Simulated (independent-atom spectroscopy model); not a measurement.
Simulated survey. Each area is atoms × Dirac-Hartree-Slater cross section × dipole angular factor (unpolarised light) × TPP-2M mean free path, with flat transmission and tabulated elemental binding energies, so there are no chemical shifts. The TPP-2M gap parameter is set to 0, which shortens the paths if the solid is an insulator. Listed are full shells bound by more than 14 eV, with kinetic energy above 150 eV and area above 1 % of the strongest (a doublet is listed only if both partners pass the cuts on binding and kinetic energy, and then whole if its stronger partner passes 1 %); Auger lines and the 2s levels of N, O and F are left out, and shallow levels are bands in real solids. Conditions: photon energy 1486.7 eV, 45° between source and analyser; density 5.205 g/cm³.

Problem. Every element of the compound shows at least one peak. Which elements are present, and in what ratio?

| binding energy (eV) | relative intensity |
| --- | --- |
| 22.7 | 1.1 |
| 54.6 | 9.4 |
| 55.5 | 6.4 |
| 64.5 | 3.8 |
| 77.5 | 20.5 |
| 79.8 | 14.2 |
| 83.1 | 1.5 |
| 99.9 | 35.9 |
| 104.0 | 28.2 |
| 127.0 | 1.5 |
| 160.7 | 18.2 |
| 161.3 | 15.3 |
| 166.5 | 9.4 |
| 172.4 | 7.5 |
| 229.6 | 7.9 |
| 232.3 | 5.9 |
| 358.8 | 34.8 |
| 378.2 | 23.9 |
| 576.6 | 14.5 |
| 680.2 | 4.7 |
| 726.6 | 100.0 |
| 740.5 | 68.4 |
| 802.2 | 3.5 |
| 1003.0 | 34.5 |
| 1071.0 | 14.5 |
| 1211.0 | 7.0 |

In this model the signal per atom, relative to the largest, is 1.00 for the peak at 726.6, 0.182 for the peak at 160.7, 0.718 for the peak at 99.9.

Solution. Cs₂HgSe₂. Assignments: 22.7 Cs 5s, 54.6 Se 3d5/2, 55.5 Se 3d3/2, 64.5 Hg 5p3/2, 77.5 Cs 4d5/2, 79.8 Cs 4d3/2, 83.1 Hg 5p1/2, 99.9 Hg 4f7/2, 104.0 Hg 4f5/2, 127.0 Hg 5s, 160.7 Se 3p3/2, 161.3 Cs 4p3/2, 166.5 Se 3p1/2, 172.4 Cs 4p1/2, 229.6 Se 3s, 232.3 Cs 4s, 358.8 Hg 4d5/2, 378.2 Hg 4d3/2, 576.6 Hg 4p3/2, 680.2 Hg 4p1/2, 726.6 Cs 3d5/2, 740.5 Cs 3d3/2, 802.2 Hg 4s, 1003.0 Cs 3p3/2, 1071.0 Cs 3p1/2, 1211.0 Cs 3s. Intensity over signal per atom gives Cs 100.0/1.00 ≈ 100, Se 18.2/0.182 ≈ 100, Hg 35.9/0.718 ≈ 50, in the ratio 2 : 2 : 1.
